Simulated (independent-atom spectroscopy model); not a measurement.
## X-ray reflectivity of Pt / W / Au / Si₃N₄ / Al₂O₃

Model calculation of the specular X-ray reflectivity by Parratt recursion with Névot-Croce roughness and Henke factors; no beam divergence or background; θ is the grazing angle of incidence, not 2θ. Photon energy 10000 eV; layers from the top.

```csv
layer,density (g/cm³),thickness (nm),roughness of its top (nm)
Pt,19.79,16.3,0.22
W,18.56,5.8,0.23
Au,16.63,6,0.17
Si₃N₄,2.76,3.78,0.71
Al₂O₃,3.95,substrate,0.81
```

| θ (°) | log₁₀ R |
| --- | --- |
| 0.07 | -0.01 |
| 0.09 | -0.01 |
| 0.11 | -0.02 |
| 0.13 | -0.02 |
| 0.15 | -0.02 |
| 0.17 | -0.03 |
| 0.19 | -0.03 |
| 0.21 | -0.03 |
| 0.23 | -0.04 |
| 0.25 | -0.04 |
| 0.27 | -0.05 |
| 0.29 | -0.05 |
| 0.31 | -0.06 |
| 0.33 | -0.07 |
| 0.35 | -0.08 |
| 0.37 | -0.09 |
| 0.39 | -0.11 |
| 0.41 | -0.14 |
| 0.43 | -0.21 |
| 0.45 | -0.35 |
| 0.47 | -0.52 |
| 0.49 | -0.86 |
| 0.51 | -1.06 |
| 0.53 | -0.91 |
| 0.55 | -1.04 |
| 0.57 | -1.39 |
| 0.59 | -1.45 |
| 0.61 | -1.34 |
| 0.63 | -1.46 |
| 0.65 | -1.83 |
| 0.67 | -1.91 |
| 0.69 | -1.63 |
| 0.71 | -1.54 |
| 0.73 | -1.68 |
| 0.75 | -2.05 |
| 0.77 | -2.39 |
| 0.79 | -2.17 |
| 0.81 | -1.99 |
| 0.83 | -2.02 |
| 0.85 | -2.21 |

The reflectivity stays below one half from 0.45° on. Away from its ends the grid shows 4 minima deeper than 0.02 in log₁₀ R, and log₁₀ R is -2.2 at 0.85°.
